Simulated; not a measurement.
Unnamed-code input:

Unnamed-code input:
```yaml
crystal:
  lattice:
    - [0.0, 2.8049445435, 2.8049445435]
    - [2.8049445435, 0.0, 2.8049445435]
    - [2.8049445435, 2.8049445435, 0.0]
  atoms:
    - { symbol: Mo, position: [0.0, 0.0, 0.0] }
    - { symbol: Mo, position: [0.25, 0.25, 0.25] }
kpoints:
  mp_grid: { grid: [13, 13, 13] }
  band_path:
    path:
      - [[0.0, 0.0, 0.0], [0.5, 0.0, 0.5], [0.625, 0.25, 0.625]]  # Γ-X-U
      - [[0.375, 0.375, 0.75], [0.0, 0.0, 0.0], [0.5, 0.5, 0.5], [0.5, 0.25, 0.75], [0.5, 0.0, 0.5]]  # K-Γ-L-W-X
    npoints: 18
basis: { xc_grid: 2 }
hamiltonian:
  xc: pbesol
  pseudopotentials: { kind: paw }
scf:
  n_extra_bands: 8
  convergence: { dr2_threshold: 0.0000000001 }
  occupations: { method: gaussian, width: 0.1 }
checkpoint: { write: metal.run }
output:
  forces: true
  stress: true
  eigenvalues: true
  cutoff_correction: 700 eV
  dos:
    e_range: [-15.0, 12.0]
    de: 0.05
    nscf_kmesh: { grid: [19, 19, 19] }
    projected: { site_lists: { cell: [Mo] } }
```

Output (shortened):

```
Pseudopotentials: kind: paw
Pseudopotential: Mo, paw, valence charge 14
Functional definition: PBEsol
Crystal: 2 atoms, lattice volume = 44.137 Å³
Basis set: ecut = 420 eV, 869 PW (Γ), exchange–correlation on 54×54×54 points (8 copies of the dense FFT grid, shifted against one another)
Bands: 22, of which v1, the nominal top of the filled ones, is band 14 counted from 1 (13 counted from 0)
Symmetry: 48 space group operations
Space group: Fd-3m (ITA 227), of the structure as read, at distance tolerance 3.5e-5 Å
k-points: 84 of 2197
PAW frozen core: Mo, regenerated for the run's functional, and the local potential with it
Initial wavefunctions: pseudopotential atomic-orbital guess
Eigensolver: davidson
Functional: x = pbesol(κ = 0.804, μ = 0.12345679012345678), c = pbesol(β = 0.046)
SCF iter   1: F=—  HF=-9790.172744 eV  |F-HF|=—  |Δ(HF+E_count)|=         —  Δρ=7.55e-3  dr2=1.03e-2  ethr=1.77e-3  ⟨swp⟩=5.3  Hψ=8874  notcnv=0  defer=42
all-band conjugate gradients solve this SCF's bands
preconditioner: auto → Kerker (q_TF=auto, 2.529 Å⁻¹)
SCF iter   2: F=—  HF=-9790.172235 eV  |F-HF|=—  |Δ(HF+E_count)|=   5.09e-4  Δρ=3.97e-3  dr2=2.67e-3  ethr=3.66e-5  ⟨swp⟩=1.4  Hψ=2611  notcnv=0  defer=49
SCF iter   3: F=—  HF=-9790.172447 eV  |F-HF|=—  |Δ(HF+E_count)|=   2.12e-4  Δρ=4.09e-4  dr2=4.29e-5  ethr=9.53e-6  ⟨swp⟩=2.1  Hψ=2196  notcnv=0  defer=49
SCF iter   4: F=—  HF=-9790.172457 eV  |F-HF|=—  |Δ(HF+E_count)|=   1.01e-5  Δρ=5.65e-5  dr2=1.33e-6  ethr=1.53e-7  ⟨swp⟩=2.8  Hψ=2877  notcnv=0  defer=49
SCF iter   5: F=—  HF=-9790.172461 eV  |F-HF|=—  |Δ(HF+E_count)|=   3.72e-6  Δρ=1.86e-5  dr2=2.17e-7  ethr=4.75e-9  ⟨swp⟩=1.6  Hψ=1854  notcnv=0  defer=49
SCF iter   6: F=—  HF=-9790.172461 eV  |F-HF|=—  |Δ(HF+E_count)|=   3.67e-8  Δρ=3.41e-6  dr2=4.93e-9  ethr=7.73e-10  ⟨swp⟩=2.1  Hψ=1891  notcnv=0  defer=49
SCF iter   7: F=—  HF=-9790.172461 eV  |F-HF|=—  |Δ(HF+E_count)|=   1.60e-9  Δρ=7.08e-7  dr2=1.99e-10  ethr=1.76e-11  ⟨swp⟩=2.1  Hψ=2120  notcnv=0  defer=49
SCF iter   8: F=-9790.172461 eV  HF=-9790.172461 eV  |F-HF|=1.82e-12  |Δ(HF+E_count)|=  9.64e-11  Δρ=1.26e-7  dr2=5.73e-12  ethr=1.00e-12  ⟨swp⟩=8.1  Hψ=6789  notcnv=0
SCF 1 converged in 8 iterations: F = -9790.172461 eV  dr2 = 5.73e-12
NSCF: frozen V_eff on 110 k-points
NSCF: frozen V_eff on 220 k-points
SCF converged after 8 iterations
Free energy (F): -9790.172461 eV
Harris-Foulkes:  -9790.172461 eV  (|F-HF|=1.82e-12)
Internal energy: -9790.160238 eV  (E = F + TS)
E sigma→0 (E₀):  -9790.166349 eV
Entropy (-TS):   -0.012223 eV (-6.112 meV/atom)
Estimated correction to a cutoff of 700 eV: -0.001352 eV
Fermi energy:    13.244043 eV
--- Per-component energies (eV) ---
  E_band       = -302.448244
  E_kinetic    = 885.553914
  E_local      = -2486.049618  (includes V_loc(G=0)·N_el)
  E_nonlocal   = 299.106491
  E_hartree    = 873.399066
  E_xc         = -361.546502
  E_vxc        = -452.708635  (∫ρ·V_xc dr)
  E_paw        = -6290.948672  (= ΣΔE_a)
  E_vpaw       = -295.148708  (= ΣTr[D̂ρ^β])
  E_aug_tail   = 0.000081  (compensation charges beyond the density's cutoff)
  E_ewald      = -2710.093596
  E_core_change = 0.418599  (= ΣΔE_core)
  E_smearing   = -0.012223  (= −TS)
  E_closure    = 0.000000  (closes the sum)
  Σ components = -9790.172461   (vs F -9790.172461, Δ=0.00e0)
  [band-id]    e_kinetic+e_local+e_nonlocal+2·e_hartree+e_vxc+e_vpaw+e_augmentation_tail = -302.448343   (vs E_band -302.448244, Δ=-9.92e-5)
--- Forces (eV/Å), atoms counted from 1 ---
  atom   1  Mo     0.00000000     0.00000000     0.00000000
  atom   2  Mo     0.00000000     0.00000000     0.00000000
  max |Σ_I F_I| component: 5.55e-17 eV/Å
--- Stress (GPa, compression-positive) ---
        0.000005       0.000000       0.000000
        0.000000       0.000005       0.000000
        0.000000       0.000000       0.000005
  P = ⅓ Tr σ = 0.0000 GPa (0.000 kbar)
  The stress holds the Pulay correction. Without it, at fixed plane waves, as pw.x and ABINIT print it: P = -0.0170 GPa
  The stress includes an estimate of the error left by incomplete SCF convergence (largest component 0.0001 GPa).
--- Band table (eV; the first three rows and the last of 84) ---
  k-point 0: bands = ["-47.1757", "-46.3906", "-21.6212", "-21.6212", "-21.6212", "-20.3912", "-20.3912", "-20.3912", "8.2882", "10.8633", "10.8633", "11.8528", "11.8528", "11.8528", "14.5890", "14.5890", "14.5890", "17.8134", "17.8134", "24.6731", "25.4539", "25.4539"]
  k-point 1: bands = ["-47.1675", "-46.3995", "-21.6305", "-21.6305", "-21.6207", "-20.3914", "-20.3810", "-20.3810", "8.3987", "10.8071", "10.8071", "11.8441", "11.9566", "11.9566", "14.4377", "14.5647", "14.5647", "17.8006", "17.8006", "24.1005", "25.5024", "25.5024"]
  k-point 2: bands = ["-47.1437", "-46.4252", "-21.6557", "-21.6557", "-21.6198", "-20.3916", "-20.3533", "-20.3533", "8.7163", "10.7159", "10.7159", "11.8311", "12.1535", "12.1535", "14.0390", "14.5346", "14.5346", "17.7559", "17.7559", "23.4910", "24.9090", "25.6187"]
  k-point 83: bands = ["-46.8262", "-46.7555", "-21.9304", "-21.9044", "-21.0806", "-20.9214", "-20.0868", "-20.0633", "9.8886", "9.9404", "11.9538", "12.2127", "12.9629", "13.1751", "13.4636", "13.7226", "17.3050", "17.4924", "17.8868", "18.2030", "18.4091", "18.9065"]
  band table: 22 of 22 bands, residual norms ≤ 1.0e-3 eV
```

Cost: about 14 core-seconds (a rough figure) on shared cores.

The start of the workflow was typed in or built on a structure type; neither database checked (COD, Materials Project) lists it. It is not the phase usual at ambient conditions (space group No. 229). Symmetry was held in the PBEsol relaxation. At this level the phase is mechanically unstable. The run is not spin-polarised. Scalar-relativistic: spin–orbit coupling is off unless named, which matters more the heavier the elements.

Potentials: the later of the program's two PAW sets.

The unnamed code is a plane-wave DFT program.
